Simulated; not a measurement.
## From formation energies to a reaction energy: Yb4Mg

All numbers below come from an electronic-structure code, DFT PBE, scalar-relativistic, plane waves, PAW. All cells share a 420 eV cutoff and Γ-centred k meshes spaced at most about 0.3 Å⁻¹ (about 0.25 or finer for metals, 2π included). No spin polarisation.

Energies over the elements count from the elements' standard structures at the same level, with no fitted energy shifts.

These are static total energies at zero pressure. The 4f shell of Yb is treated without a Hubbard U.

A trial structure of Yb4Mg (reached from: random cell; relaxed: space group Pm-3m (No. 221), a = 5.954 Å) has a formation energy of 0.392 eV/atom. At its composition the lowest mixture among the elements and 2 reference phases computed alike (others may be missing) consists of these:

```tsv
phase	source	ΔE_f (eV/atom)
Yb (solid)	element	0.000
YbMg2 (P6_3/mmc)	COD	-0.105
```

**Question.** Write the balanced decomposition and find its energy per atom, per formula unit and per mole of formula units.

**Answer.** Balancing Yb and Mg gives 2 Yb4Mg → 7 Yb + YbMg2. The left side holds 10 atoms, and the products take 7/10 (Yb) and 3/10 (YbMg2) of them. The mixture therefore lies at 7/10 × (0.000) + 3/10 × (-0.105) = -0.032 eV/atom. The reaction energy is -0.032 − (0.392) = -0.424 eV/atom. Times 5 atoms that is -2.120 eV per Yb4Mg, and times 96.485 it is -205 kJ per mole of Yb4Mg. Decomposition is downhill, so the trial structure is unstable against this mixture.
